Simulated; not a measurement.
**Question.** Write an input for a single-point calculation of RaHg2 with PBEsol (scalar-relativistic), a cutoff of 600 eV (density cutoff 5 times that), a Γ-centred 6×6×6 mesh and Gaussian smearing of 0.05 eV, without spin polarisation. Forces, stress and eigenvalues are wanted. The structure:
```
Ra Hg
1.0
    -1.8563376544    2.6436318809    5.5690062371
     1.8563376544   -2.6436318809    5.5690062371
     1.8563376544    2.6436318809   -5.5690062371
Ra Hg
1 2
Direct
  0.0000000000 0.0000000000 0.0000000000
  0.6466700000 0.6466700000 0.0000000000
  0.3533300000 0.3533300000 0.0000000000
```

**Answer.** 
```yaml
crystal:
  lattice:
    - [-1.8563376544, 2.6436318809, 5.5690062371]
    - [1.8563376544, -2.6436318809, 5.5690062371]
    - [1.8563376544, 2.6436318809, -5.5690062371]
  atoms:
    - { symbol: Ra, position: [0.0, 0.0, 0.0] }
    - { symbol: Hg, position: [0.64667, 0.64667, 0.0] }
    - { symbol: Hg, position: [0.35333, 0.35333, 0.0] }
basis:
  ecutwfc: 600
  ecutrho_ratio: 5
kpoints:
  mp_grid: { grid: [6, 6, 6] }
hamiltonian:
  xc: pbesol
scf:
  occupations: { method: gaussian, width: 0.05 }
output:
  forces: true
  stress: true
  eigenvalues: true
```

Run as written, it has 60 valence electrons, 3651 plane waves at Γ, 8 symmetry operations and 46 irreducible k-points; it took 10 SCF iterations in all. 

The cell came from substitution into a structure type; no database entry of this phase was matched, which doesn't show that none exists.

Cost: the PBEsol single point behind this (3 atoms in its input) took 5.9 s (wall time) on 4 threads (processor not recorded). The program was a development build.
